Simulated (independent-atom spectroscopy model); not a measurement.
**X-ray reflectivity of BaTiO₃ / MoS₂ / WS₂ / AlN / Si**

Model calculation of the specular X-ray reflectivity by Parratt recursion with Névot-Croce roughness and Henke factors; no beam divergence or background; θ is the grazing angle of incidence, not 2θ. Photon energy 6930.3 eV; layers from the top.

```tsv
layer	density (g/cm³)	thickness (nm)	roughness of its top (nm)
BaTiO₃	5.34	40.1	0.45
MoS₂	4.91	35.1	0.33
WS₂	6.52	8.58	0.14
AlN	3.1	3.85	0.35
Si	2.33	substrate	0.72
```

| θ (°) | log₁₀ R |
| --- | --- |
| 0.06 | -0.02 |
| 0.07 | -0.02 |
| 0.08 | -0.03 |
| 0.09 | -0.03 |
| 0.1 | -0.04 |
| 0.11 | -0.04 |
| 0.12 | -0.04 |
| 0.13 | -0.05 |
| 0.14 | -0.05 |
| 0.15 | -0.06 |
| 0.16 | -0.06 |
| 0.17 | -0.07 |
| 0.18 | -0.07 |
| 0.19 | -0.08 |
| 0.2 | -0.08 |
| 0.21 | -0.09 |
| 0.22 | -0.09 |
| 0.23 | -0.10 |
| 0.24 | -0.11 |
| 0.25 | -0.12 |
| 0.26 | -0.13 |
| 0.27 | -0.14 |
| 0.28 | -0.15 |
| 0.29 | -0.16 |
| 0.3 | -0.18 |
| 0.31 | -0.20 |
| 0.32 | -0.22 |
| 0.33 | -0.26 |
| 0.34 | -0.30 |
| 0.35 | -0.36 |
| 0.36 | -0.45 |
| 0.37 | -0.54 |
| 0.38 | -0.66 |
| 0.39 | -0.75 |
| 0.4 | -0.88 |
| 0.41 | -0.92 |
| 0.42 | -0.96 |
| 0.43 | -1.11 |
| 0.44 | -1.20 |
| 0.45 | -1.18 |
| 0.46 | -1.26 |
| 0.47 | -1.45 |
| 0.48 | -1.45 |
| 0.49 | -1.36 |
| 0.5 | -1.41 |
| 0.51 | -1.60 |
| 0.52 | -1.71 |
| 0.53 | -1.63 |
| 0.54 | -1.61 |
| 0.55 | -1.74 |

The reflectivity stays below one half from 0.34° on. Away from its ends the grid shows 3 minima deeper than 0.02 in log₁₀ R, and log₁₀ R is -1.7 at 0.55°.
